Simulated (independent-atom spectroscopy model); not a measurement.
**X-ray reflectivity of Nb / HfO₂ / GaAs**

Model calculation of the specular X-ray reflectivity by Parratt recursion with Névot-Croce roughness and Henke factors; no beam divergence or background; θ is the grazing angle of incidence, not 2θ. Photon energy 6930.3 eV; layers from the top.

```
layer  density (g/cm³)  thickness (nm)  roughness of its top (nm)
   Nb             7.84            5.84                       0.29
 HfO₂                9            13.9                       0.12
 GaAs             5.32       substrate                       0.27
```

(θ (°), log₁₀ R): (0.100, -0.02), (0.150, -0.02), (0.200, -0.03), (0.250, -0.05), (0.300, -0.06), (0.350, -0.09), (0.400, -0.14), (0.450, -0.31), (0.500, -0.96), (0.550, -1.23), (0.600, -1.24), (0.650, -1.71), (0.700, -2.11), (0.750, -1.85), (0.800, -1.88), (0.850, -2.22), (0.900, -2.66), (0.950, -2.46), (1.000, -2.32), (1.050, -2.47), (1.100, -2.89), (1.150, -3.14), (1.200, -2.86), (1.250, -2.78), (1.300, -2.98), (1.350, -3.43), (1.400, -3.54), (1.450, -3.23), (1.500, -3.16), (1.550, -3.36), (1.600, -3.80), (1.650, -3.82), (1.700, -3.51), (1.750, -3.45), (1.800, -3.64), (1.850, -4.05), (1.900, -4.13), (1.950, -3.82), (2.000, -3.74), (2.050, -3.92), (2.100, -4.36), (2.150, -4.50), (2.200, -4.15), (2.250, -4.04), (2.300, -4.19), (2.350, -4.61), (2.400, -4.77), (2.450, -4.40), (2.500, -4.26), (2.550, -4.38), (2.600, -4.75), (2.650, -4.99), (2.700, -4.66), (2.750, -4.49), (2.800, -4.58), (2.850, -4.93), (2.900, -5.31), (2.950, -4.99), (3.000, -4.77), (3.050, -4.83)

The reflectivity stays below one half from 0.45° on. Away from its ends the grid shows 10 minima deeper than 0.02 in log₁₀ R, and log₁₀ R is -4.8 at 3.05°.
